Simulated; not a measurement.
## Pa2Te in the antifluorite structure

Computed with an electronic-structure code (plane waves, PAW, 420 eV cutoff): PBEsol, scalar-relativistic, collinear spin, Γ-centred 8×8×8 mesh, 0.05 eV Gaussian smearing; PAW files: the program's generated set soft_2.

```yaml
crystal:
  lattice:
    - [0.00000, 3.50693, 3.50693]
    - [3.50693, 0.00000, 3.50693]
    - [3.50693, 3.50693, 0.00000]
  atoms:
    - { symbol: Pa, position: [0.25000, 0.25000, 0.25000] }
    - { symbol: Pa, position: [0.75000, 0.75000, 0.75000] }
    - { symbol: Te, position: [0.00000, 0.00000, 0.00000] }
```

The start was a prototype's sites filled with these elements, not a measured cell.

Magnetic state: non-magnetic, site spin moments none.

The cell above was scaled in volume, its shape and atoms being fixed by the lattice's symmetry. Energies are counted from the cell above.

Cell and atoms are those of this level's equilibrium.

```
V (Å³/atom)  ΔE (meV/atom)  P (GPa)  largest moment (μB)
      27.60           13.8      4.1                 0.00
      28.18            3.2      1.9                 0.00
      28.75            0.0      0.0                 0.00
      29.33              ?        ?                    ?
      29.90           12.4     -3.3                 0.06
```

Problem. Fill in the withheld row.

Solution. ΔE (meV/atom): 3.3, P (GPa): -1.7, largest moment (μB): 0.00.

Problem. What do the points give for the equilibrium volume, the bulk modulus and its pressure derivative (third-order Birch–Murnaghan)?

Solution. V0 = 28.74 Å³/atom, B0 = 91 GPa, B0′ isn't fixed: the energies give 5.2, and a fit of the pressures differs by over 0.35.

B0·V0 = 91.2 GPa × 28.74 Å³ = 16.35 eV/atom sets the scale: near the minimum ΔE ≈ ½ B0 V0 x², with x = V/V0 − 1, and a pressure of 0.9 GPa squeezes the volume by about 1 %. At the ends of the curve: x = −3.9 % predicts 12.7 meV/atom and the run gives 13.8; x = +4.1 % predicts 13.5 meV/atom and the run gives 12.4. The lopsidedness is anharmonic: atoms resist being pushed together more than being pulled apart.

These numbers lack spin–orbit coupling. The starting moments died out; a magnetic state reached from other starts isn't excluded. The run is a metal.

Timing: 5 of the runs behind this (inputs of 3 atoms) took 11 to 25 s of wall time each (median 12 s), on 4 threads (processor not recorded). The program was a development build.
